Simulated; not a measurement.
The computed numbers are results of r²SCAN, scalar-relativistic (no spin polarisation) in a plane-wave PAW code at 600 eV, Γ-centred 8×8×10 mesh, 0.05 eV Gaussian smearing; PAW files: the program's generated set soft_2.

A compound XSb has these computed properties.

```json
{"Space group": "Pm-3m (No. 221)", "Conventional cell": "a = 4.103 Å, b = 4.103 Å, c = 4.103 Å, α = 90.00°, β = 90.00°, γ = 90.00°", "Volume": "34.52 Å³/atom", "Band gap": "zero (metallic)", "Density of states at the Fermi level": "0.24 states/(eV·atom)", "Bader charges": "X 1.66; Sb -1.66 e", "f electrons (orthogonalised atomic orbitals)": "X 0.48", "Formation energy from the elements (0 K, uncorrected)": "-1.19 eV/atom", "Bulk modulus (Birch–Murnaghan)": "54 GPa", "Pressure derivative B0′": "3.8"}
```

Sites: X on 1a, Sb on 1b.

Problem. Which element is X?
A. Ra
B. Fr
C. Th
D. Ac

Solution. D. X is Ac, so the compound is AcSb.

This is a trial structure made by placing the elements on a prototype's sites, so it needn't be the stable form.

Spin–orbit coupling, which matters for such heavy elements, is left out.

Wall times with 2 atoms in the input, where recorded: r2SCAN fixed-volume relaxation (5 runs), 33 to 44 s each; r2SCAN single point, 63 s. They ran on 2 threads (processor not recorded). The times give a sense of scale, and aren't a controlled comparison. The program was a development build.
